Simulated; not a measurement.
Rock-salt NiO with the slight rhombohedral distortion that comes with its antiferromagnetic order: R-3m, hexagonal axes (No. 166), hR2; a = 2.948 Å, b = 2.948 Å, c = 7.190 Å, α = 90.00°, β = 90.00°, γ = 120.00°; O 3b (0.000, 0.000, 0.500); Ni 3a (0.000, 0.000, 0.000). These are r2SCAN (plane waves to 500 eV, PAW, scalar-relativistic) values and carry that method's errors. Element references, the lowest calculated here: Ni (Fm-3m, ferromagnetic), O (C2/m, ferromagnetic, forced by one molecule a cell; α-O2 is antiferromagnetic); gases are represented by their molecular solids.

Predict the formation energy of this R-3m form of NiO from the elements from r2SCAN.

-1.16 eV/atom.

Without the distortion and the magnetic order, this is the cubic rock-salt structure, space group No. 225.

Static energies, no anion corrections, no zero-point energy. Values are rounded to 0.01 eV/atom. Spin state reached: antiferromagnetic (net 0.00 μB/atom); other spin orders were not run from this start. The d or f electrons are treated with no Hubbard U.
